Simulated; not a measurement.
Input:

CuCl$_{2}$:
```cif
data_Cl2Cu
_chemical_formula_sum 'Cu1 Cl2'
_space_group_name_H-M_alt 'P 1'
_space_group_IT_number 1
_cell_length_a 3.82063
_cell_length_b 3.82063
_cell_length_c 6.47455
_cell_angle_alpha 63.181
_cell_angle_beta 116.819
_cell_angle_gamma 129.335
loop_
_space_group_symop_operation_xyz
  'x, y, z'
loop_
_atom_site_label
_atom_site_type_symbol
_atom_site_fract_x
_atom_site_fract_y
_atom_site_fract_z
_atom_site_occupancy
Cu1 Cu 0.00000 0.00000 0.00000 1
Cl1 Cl 0.50068 0.49932 0.24222 1
Cl2 Cl 0.49932 0.50068 0.75778 1
```

This is the r²SCAN+D4-relaxed structure.

All from the unnamed program at the r²SCAN+D4 level (PAW), unless another level is named. Estimate the electronic character.

metallic (no gap).

And the formation energy from the elements (no fitted shifts)?

-0.58 eV/atom.

Give the density of states at the Fermi level.

1.00 states/eV per atom (mean over ±0.08 eV).

Space group C2/m. The workflow started from an entry of the Crystallography Open Database (COD). Its standing as an ambient phase is unchecked. Symmetry was held in the r²SCAN+D4 relaxation; whether a distortion lowers the energy is not shown. No spin polarisation was allowed. Without spin polarisation and U, an open-shell compound can come out a false metal. The references are the lowest solids computed at this level, not always the standard phases (solids in place of the gases).

Potentials: the later of the program's two PAW sets.
